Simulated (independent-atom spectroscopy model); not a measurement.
Simulated ion backscattering from a thin film (Rutherford cross sections with L'Ecuyer screening, mean atomic weights, no energy loss or resonances); ideal resolution, and atoms about as light as the ion give no peak. Conditions: 1 MeV ⁴He ions, scattering angle 160°.

Question: Every element of the compound shows at least one peak. Which elements are present, and in what ratio?

```csv
energy (keV),relative intensity
573,39.3
707,90.4
768,100.0
```

In this model the signal per atom, relative to the largest, is 0.262 for the peak at 573, 0.603 for the peak at 707, 1.00 for the peak at 768.

Answer: Sc₃Co₂Si₃. Assignments: 573 Si, 707 Sc, 768 Co. Intensity over signal per atom gives Si 39.3/0.262 ≈ 150, Sc 90.4/0.603 ≈ 150, Co 100.0/1.00 ≈ 100, in the ratio 3 : 3 : 2.
